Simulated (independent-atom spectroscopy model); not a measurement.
Line intensities are computed for a thin foil, without absorption or detector efficiency. Only a fixed set of main lines is modelled (Kα, Kβ; from Sc Lℓ, Lη, Lα, Lβ1-4,6,15, Lγ1-3; from Gd Mα and Mβ, which are rough), and Siegbahn partners within 80 eV are merged at their weighted mean. Lines under 0.5 % are left out. Conditions: 200 keV beam, spectrum up to 20 keV.

Task: Every element of the compound shows at least one peak. Which elements are present, and in what ratio?

```
energy (keV)  relative intensity
       0.277                13.3
       0.743                 6.9
       0.760                 1.8
       0.851                93.4
       0.868                25.7
       0.940                 5.0
       1.254                26.2
       7.472               100.0
       8.265                13.6
```

In this model the signal per atom, relative to the largest, is 0.399 for the peak at 0.277, 1.00 for the peak at 7.472, 0.787 for the peak at 1.254.

Result: MgNi₃C. Assignments: 0.277 C Kα1,2, 0.743 Ni Lℓ, 0.760 Ni Lη, 0.851 Ni Lα1,2, 0.868 Ni Lβ1, 0.940 Ni Lβ3,4, 1.254 Mg Kα1,2, 7.472 Ni Kα1,2, 8.265 Ni Kβ1,3. Intensity over signal per atom gives C 13.3/0.399 ≈ 33, Ni 100.0/1.00 ≈ 100, Mg 26.2/0.787 ≈ 33, in the ratio 1 : 3 : 1.
